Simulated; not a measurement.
In PBE in a plane-wave PAW code, NbN in the hexagonal phase (P-6m2; Nb on 1f, N on 1c) relaxes to a = 2.961 Å, c = 2.882 Å. Nb has 6 nearest neighbours from 2.24 Å (trigonal prismatic); N has 6 nearest neighbours from 2.24 Å (trigonal prismatic). Against the elements it lies at -1.12 eV/atom, with no fitted shifts.

Electronic character: metallic (no gap).

The workflow started from a Materials Project entry (that database holds measured and hypothetical structures alike); the Crystallography Open Database files this formula in space group No. 187, but the cells were not matched. It is not the phase usual at ambient conditions (space group No. 225). The cell was relaxed with PBE under the symmetry of its start; its stability against distortions is not shown here. No spin polarisation was allowed. The references are the lowest solids computed at this level, not always the standard phases (solids in place of the gases). Spin–orbit coupling is left out wherever it is not named.

Potentials: the earlier of the program's two PAW sets.
